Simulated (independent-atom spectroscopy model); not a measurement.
Simulated characterisation of HoAl₈Cr₄

Density 4.867 g/cm³ (from a DFT-relaxed cell); formula mass 589 g/mol; mass fractions Ho 28.0 %, Al 36.7 %, Cr 35.3 %.

**Photon attenuation.** Computed as the mass-weighted sum of elemental attenuation coefficients from the Elam tables.

| hν (keV) | μ/ρ (cm²/g) | half-value layer (mm) | photo (%) | coherent (%) | incoherent (%) |
| --- | --- | --- | --- | --- | --- |
| 10 | 143.0 | 0.00996 | 98.8 | 1.1 | 0.1 |
| 15 | 48.78 | 0.0292 | 97.7 | 2.1 | 0.2 |
| 16.8 | 35.88 | 0.0397 | 97.2 | 2.5 | 0.3 |
| 50 | 1.923 | 0.741 | 83.3 | 9.9 | 6.8 |
| 59.54 | 4.192 | 0.340 | 93.4 | 3.4 | 3.1 |
| 100 | 1.153 | 1.24 | 83.9 | 5.2 | 10.9 |
| 122.1 | 0.7208 | 1.98 | 77.3 | 5.8 | 16.9 |
| 283 | 0.1606 | 8.87 | 34.1 | 5.5 | 60.4 |
| 300 | 0.1498 | 9.51 | 31.3 | 5.3 | 63.4 |
| 511 | 0.09250 | 15.4 | 12.9 | 3.1 | 84.0 |

**X-ray optical constants.** With n = 1 − δ + iβ, δ and β are computed by summing Henke factors over the formula unit; they are rough near edges. The attenuation length counts photoabsorption alone, and no critical angle is given where β exceeds 0.3 δ.

```
hν (eV)          δ          β  attenuation length (μm)  critical angle (°)
  91.84  2.037e-02  3.402e-02                   0.0316                   –
    178  1.473e-02  1.272e-02                   0.0436                   –
  183.3  1.448e-02  1.167e-02                   0.0461                   –
  524.9  1.998e-03  5.415e-04                    0.347                3.62
 1253.6  4.568e-04  8.535e-05                    0.922                1.73
 1486.7  3.238e-04  9.367e-05                    0.708                1.46
   3950  5.771e-05  5.101e-06                     4.90               0.616
 6930.3  1.847e-05  1.427e-06                     9.98               0.348
   7540  1.561e-05  1.055e-06                     12.4               0.320
   8700  1.177e-05  9.032e-07                     12.6               0.278
```

The total electron density is 1.33 per Å³.

**Electron mean free paths.** Computed with TPP-2M (inelastic) and free-atom Dirac partial waves (elastic, transport); the effective attenuation length for overlayers is L = λ(1 − 0.738 ω) with albedo ω = λ/(λ + λ_tr). The TPP-2M gap parameter is set to 0, which shortens the paths if the solid is an insulator. Both formulas are extrapolated above 2 keV.

TPP-2M valence count per formula unit: 57; free-electron plasmon energy 19.8 eV.

| energy (eV) | inelastic λ (nm) | elastic (nm) | transport (nm) | albedo | attenuation length (nm) |
| --- | --- | --- | --- | --- | --- |
| 163 | 0.615 | 0.348 | 1.04 | 0.371 | 0.447 |
| 1000 | 2.03 | 1.01 | 7.38 | 0.216 | 1.71 |
| 1200 | 2.34 | 1.14 | 9.44 | 0.198 | 1.99 |
| 1400 | 2.63 | 1.26 | 11.6 | 0.185 | 2.27 |
| 1810 | 3.22 | 1.49 | 16.6 | 0.163 | 2.84 |
| 2000 | 3.49 | 1.59 | 19.1 | 0.155 | 3.09 |
| 3000 | 4.85 | 2.11 | 34.4 | 0.123 | 4.40 |
| 10000 | 13.2 | 5.21 | 223 | 0.056 | 12.7 |
